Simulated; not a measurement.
SiO₂:
```
CELL_PARAMETERS angstrom
      4.92056     0.00000     0.00000
     -2.46028     4.26133     0.00000
      0.00000     0.00000     5.41633
ATOMIC_POSITIONS crystal
  Si 0.00000 0.46897 0.33333
  Si 0.53103 0.53103 0.00000
  Si 0.46897 0.00000 0.66667
  O  0.14414 0.73098 0.54876
  O  0.26902 0.41316 0.21542
  O  0.58684 0.85586 0.88209
  O  0.73098 0.14414 0.45124
  O  0.41316 0.26902 0.78458
  O  0.85586 0.58684 0.11791
```

Relaxed with r²SCAN.

Task: Give charges and volumes of the independent atoms from Bader basins, r²SCAN (plane waves, PAW).

Result: 

| atom | Bader charge (e) | Bader volume (Å³) |
|---|---|---|
| Si1 | +3.37 | 2.7 |
| O4 | -1.68 | 17.6 |

Space group P3_221. Symmetry was held in the r²SCAN relaxation.

Potentials: the later of the program's two PAW sets.
